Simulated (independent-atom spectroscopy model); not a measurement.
Simulated: angle-resolved photoelectron peak ratio of a uniform film on a substrate, with effective attenuation lengths from TPP-2M inelastic mean free paths (nominal band gaps) corrected for elastic scattering by the single-scattering albedo, Dirac-Hartree-Slater cross sections, magic-angle geometry in the dipole approximation. Angles are from the surface normal. Film WS₂ (6.86 g/cm³) on Si (2.33 g/cm³), photon energy 1486.7 eV, peaks W 4d5/2 (film) and Si 2s (substrate).

Attenuation lengths: 1.87 nm for the film peak in the film, 1.98 nm for the substrate peak in the film and 2.75 nm in the substrate.

Question: The model is R = R∞·[1 − exp(−d/(L_f cos θ))]/exp(−d/(L_s cos θ)), with L_f and L_s the lengths of the film and substrate peaks in the film, and R∞ = 2.284 the ratio of the two bulk signals. How thick is the film?

| emission angle (°) | film/substrate ratio |
| --- | --- |
| 0 | 2.69 |
| 10 | 2.75 |
| 20 | 2.94 |
| 30 | 3.31 |
| 40 | 3.98 |
| 45 | 4.52 |
| 50 | 5.29 |
| 55 | 6.44 |

Answer: d = 1.5 nm. At normal emission 1 − exp(−d/L_f) = 0.552 and exp(−d/L_s) = 0.469, which gives R ≈ 2.69.
